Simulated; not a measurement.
Starting cell, HgS (cinnabar type, space group P3_221):

```
CELL_PARAMETERS angstrom
      4.13867     0.00000     0.00000
     -2.06933     3.58419     0.00000
      0.00000     0.00000     9.40786
ATOMIC_POSITIONS crystal
  Hg 0.71009 0.00000 0.66667
  Hg 0.00000 0.71009 0.33333
  Hg 0.28991 0.28991 0.00000
  S  0.49985 0.00000 0.16667
  S  0.00000 0.49985 0.83333
  S  0.50015 0.50015 0.50000
```

In this cell atom 5 (S, nearest neighbour Hg at 2.387 Å; its periodic images, 4.1 Å or more away, move with it) is moved by s along Cartesian x, unit vector (1.000, 0.000, 0.000); all other atoms and the cell stay fixed.

Computed with PBEsol (plane waves to 420 eV, PAW, scalar-relativistic). k mesh 8×8×3 (Γ-centred), Fermi-Dirac smearing 0.05 eV. Energies are smeared free energies. HgS was relaxed with its symmetry unable to fall. Spin-orbit coupling is left out, though Hg is heavy. The zero of ΔE is the undisplaced structure.

```tsv
s (Å)	ΔE (meV/cell)
-0.720	697
-0.576	483
-0.432	299
-0.288	148
-0.144	41
0.000	0
0.144	51
0.288	226
0.432	555
0.576	1063
0.720	1759
```

What force constant k = d²E/ds² at s = 0 does the table give?

4.4 eV/Å². It is the second difference of the nearest points, corrected with the next pair.

With k = 4.43 eV/Å² from the forces, is the well harmonic out to s = 0.720 Å?

½ks² = 1149 meV/cell against the computed 1759 meV/cell, so the well is stiffer than harmonic there.

(A displaced cell: forces are minus the slopes of the energy, force constants its curvatures, and phonons follow from these.)
